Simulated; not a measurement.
A run. Input:

Input:
```yaml
crystal:
  lattice:
    - [1.5814999238, 0.9130794067, 6.123333]
    - [-1.5814999238, 0.9130794067, 6.123333]
    - [0.0, -1.8261588134, 6.123333]
  atoms:
    - { symbol: Mo, position: [0.0, 0.0, 0.0] }
    - { symbol: S, position: [0.7523, 0.7523, 0.7523] }
    - { symbol: S, position: [0.581, 0.581, 0.581] }
kpoints:
  mp_grid: { grid: [9, 9, 9] }
hamiltonian:
  xc: r2scan
  dispersion: d4
  pseudopotentials: { kind: paw }
scf:
  occupations: { method: gaussian, width: 0.05 }
relax:
  f_tol: 0.02
  max_steps: 150
  cell: {}
output: { eigenvalues: true }
```

Output (shortened):

```
basis.fft_grid_basis auto: the FFT boxes are laid along the combinations [[1, 0, -1], [0, 1, -1], [0, 0, 1]] of the cell's own vectors, 3.163, 3.163 and 6.390 …
Pseudopotential: Mo, paw, valence charge 14
Pseudopotential: S, paw, valence charge 6
Functional definition: r2SCAN
Crystal: 3 atoms, lattice volume = 53.054 Å³
Basis set: ecut = 500 eV, 1349 PW (Γ), FFT grids on a1−a3, a2−a3, a3, exchange–correlation on 96×96×192 points (64 copies of the dense FFT grid, shifted against one another)
Bands: 17, of which v1, the nominal top of the filled ones, is band 13 counted from 1 (12 counted from 0)
Symmetry: 6 space group operations
Space group: R3m (ITA 160), of the structure as read, at distance tolerance 3.8e-5 Å
k-points: 85 of 729 (time reversal used)
SCF 1 converged in 8 iterations: F = -6782.599083 eV  dr2 = 4.08e-8
relax step   1: F+E_penalty+E_count = -6782.59908279 eV  Δ(F+E_penalty+E_count) = +0.000e0 eV  max|allowed force component| = 3.950e-1 eV/Å  Δτ_max = 0.0000 Å  P = -0.602 GPa  Ω = 53.054 Å³  (8 SCF iters, dr2 threshold 1.00e-7 eV, accepted)
Crystal: 3 atoms, lattice volume = 56.611 Å³
Basis set: ecut = 500 eV, 1415 PW (Γ), FFT grids on a1−a3, a2−a3, a3, exchange–correlation on 96×96×192 points (64 copies of the dense FFT grid, shifted against one another)
SCF 2 converged in 8 iterations: F = -6782.566951 eV  dr2 = 5.17e-8
relax step   2: F+E_penalty+E_count = -6782.56695062 eV  Δ(F+E_penalty+E_count) = +3.213e-2 eV  max|allowed force component| = 6.299e-1 eV/Å  Δτ_max = 0.1037 Å  P = -0.259 GPa  Ω = 56.611 Å³  energy of the carried Pulay correction = -8.412e-4 eV  (8 SCF …
Crystal: 3 atoms, lattice volume = 54.233 Å³
Basis set: ecut = 500 eV, 1379 PW (Γ), FFT grids on a1−a3, a2−a3, a3, exchange–correlation on 96×96×192 points (64 copies of the dense FFT grid, shifted against one another)
SCF 3 converged in 11 iterations: F = -6782.610408 eV  dr2 = 2.79e-12
relax step   3: F+E_penalty+E_count = -6782.61040848 eV  Δ(F+E_penalty+E_count) = -1.133e-2 eV  max|allowed force component| = 3.101e-2 eV/Å  Δτ_max = 0.0403 Å  P = -0.169 GPa  Ω = 54.233 Å³  energy of the carried Pulay correction = -2.851e-4 eV  (11 SCF iters, accepted)
Crystal: 3 atoms, lattice volume = 54.326 Å³
SCF 4 converged in 6 iterations: F = -6782.610519 eV  dr2 = 6.72e-8
relax step   4: F+E_penalty+E_count = -6782.61051937 eV  Δ(F+E_penalty+E_count) = -1.109e-4 eV  max|allowed force component| = 5.140e-3 eV/Å  Δτ_max = 0.0050 Å  P = +0.034 GPa  Ω = 54.326 Å³  energy of the carried Pulay correction = -3.072e-4 eV  (6 SCF …
Crystal: 3 atoms, lattice volume = 54.381 Å³
SCF 5 converged in 6 iterations: F = -6782.610511 eV  dr2 = 1.19e-8
relax step   5: F+E_penalty+E_count = -6782.61051081 eV  Δ(F+E_penalty+E_count) = +8.558e-6 eV  max|allowed force component| = 3.047e-3 eV/Å  Δτ_max = 0.0011 Å  P = -0.023 GPa  Ω = 54.381 Å³  energy of the carried Pulay correction = -3.205e-4 eV  (6 SCF …
Crystal: 3 atoms, lattice volume = 54.381 Å³
SCF 6 converged in 7 iterations: F = -6782.610830 eV  dr2 = 3.64e-12
relax step   6: F+E_penalty+E_count = -6782.61082998 eV  Δ(F+E_penalty+E_count) = -3.192e-4 eV  max|allowed force component| = 2.991e-3 eV/Å  Δτ_max = 0.0000 Å  P = -0.022 GPa  Ω = 54.381 Å³  stress off target by 3.25e-2 GPa  SCF on the basis re-selected at …
SCF converged after 7 iterations
Free energy (F): -6782.610830 eV
Harris-Foulkes:  -6782.610830 eV  (|F-HF|=1.64e-11)
Internal energy: -6782.610830 eV  (E = F + TS)
E sigma→0 (E₀):  -6782.610830 eV
Fermi energy:    11.081276 eV
--- Per-component energies (eV) ---
  E_band       = -181.949252
  E_kinetic    = 654.902938
  E_local      = -2019.391763  (includes V_loc(G=0)·N_el)
  E_nonlocal   = 198.481299
  E_hartree    = 779.281330
  E_xc         = -362.695900
  E_vxc        = -446.086173  (∫ρ·V_xc dr)
  E_paw        = -4435.844137  (= ΣΔE_a)
  E_vpaw       = -154.157402  (= ΣTr[D̂ρ^β])
  E_aug_tail   = 0.000009  (compensation charges beyond the density's cutoff)
  E_vtau       = 25.739135  (kinetic-family band-sum trace: ∫τ·v_τ [+ j·A + Jᵃ·Aᵃ] dr)
  E_ewald      = -1596.443844
  E_disp       = -0.460025  (pairwise vdW)
  E_core_change = -0.440737  (= ΣΔE_core)
  E_smearing   =  0.000000  (= −TS)
  E_closure    = 0.000000  (closes the sum)
  Σ components = -6782.610830   (vs F -6782.610830, Δ=0.00e0)
--- Forces (eV/Å), atoms counted from 1 ---
  atom   1  Mo     0.00000000     0.00000000     0.00045792
  atom   2  S      0.00000000     0.00000000    -0.00299060
  atom   3  S      0.00000000     0.00000000     0.00253404
  max |Σ_I F_I| component: 1.36e-6 eV/Å
--- Stress (GPa, compression-positive) ---
       -0.016839       0.000000       0.000000
        0.000000      -0.016839       0.000000
        0.000000       0.000000      -0.032550
  P = ⅓ Tr σ = -0.0221 GPa (-0.221 kbar)
--- Band table (eV; the first three rows and the last of 85) ---
  k-point 0: bands = ["-52.9689", "-26.3724", "-26.1531", "-26.1531", "-5.1014", "-3.3878", "3.4655", "7.0434", "7.0434", "8.1817", "8.1817", "9.1830", "9.4467", "12.7556", "12.7556", "13.1202", "13.1202"]
  k-point 1: bands = ["-52.9640", "-26.3625", "-26.2020", "-26.1641", "-4.9078", "-3.3277", "3.6879", "6.6523", "7.2412", "7.5433", "7.8906", "9.2820", "9.5275", "12.5689", "12.7094", "12.9136", "13.0734"]
  k-point 2: bands = ["-52.9514", "-26.3374", "-26.3241", "-26.1920", "-4.3803", "-3.1645", "4.1614", "5.9025", "6.5352", "7.2949", "7.7613", "8.9810", "9.1913", "11.9678", "12.5328", "13.1574", "13.6452"]
  k-point 84: bands = ["-52.9640", "-26.3626", "-26.2020", "-26.1641", "-4.6863", "-3.6841", "4.6198", "6.6232", "6.6381", "7.2235", "7.9205", "8.3659", "10.2254", "12.6422", "12.7904", "12.8422", "13.1692"]
--- Relaxed structure (5 steps of the walk, 4 accepted, 1 SCFs on fresh bases) ---
  F+E_penalty+E_count = -6782.61082998 eV   max|allowed force component| = 2.991e-3 eV/Å   (the final SCF, on the basis selected at the relaxed cell)
  cell:  # Å, volume = 54.3813 Å³
    - [1.588046810351254, 0.9168592534420241, 6.2248957476472135]
    - [-1.588046810351254, 0.9168592534420241, 6.2248957476472135]
    - [0.0, -1.8337185068840471, 6.2248957476472135]
  atoms:
    - { symbol: Mo, position: [1.5428043964509166e-6, 1.5428043964509166e-6, 1.542804396450918e-6] }
    - { symbol: S, position: [0.7497743123338239, 0.7497743123338239, 0.749774312333824] }
    - { symbol: S, position: [0.5835241448617796, 0.5835241448617796, 0.5835241448617796] }
```

Cost: around 90 core-seconds (rough) on shared cores.

The cell was relaxed with r²SCAN+D4 under the symmetry of its start. No spin polarisation was allowed. Spin–orbit coupling is left out wherever it is not named.

Potentials: the later of the program's two PAW sets.

The program is a plane-wave DFT code.
